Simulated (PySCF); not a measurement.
HBrPb (SMILES [Br][PbH]): properties at several levels of theory

```tsv
quantity	value	level	conditions
dipole moment	3.65 D	B3LYP/def2-TZVPD, PySCF	[1]
dipole moment	4.10 D	M06-2X/def2-TZVPD, PySCF	[1]
highest occupied level	-6.86 eV	B3LYP/def2-TZVPD, PySCF	[1]
highest occupied level	-8.06 eV	M06-2X/def2-TZVPD, PySCF	[1]
mean static polarisability	71.5 bohr³	B3LYP/def2-TZVPD, PySCF	[1]
mean static polarisability	70.0 bohr³	M06-2X/def2-TZVPD, PySCF	[1]
orbital gap	3.52 eV	B3LYP/def2-TZVPD, PySCF	[1]
orbital gap	5.79 eV	M06-2X/def2-TZVPD, PySCF	[1]
```

[1] gas phase, geometry PBE0-D3(BJ)/def2-TZVP.

Each value carries the errors of the level beside it; levels differ from row to row.
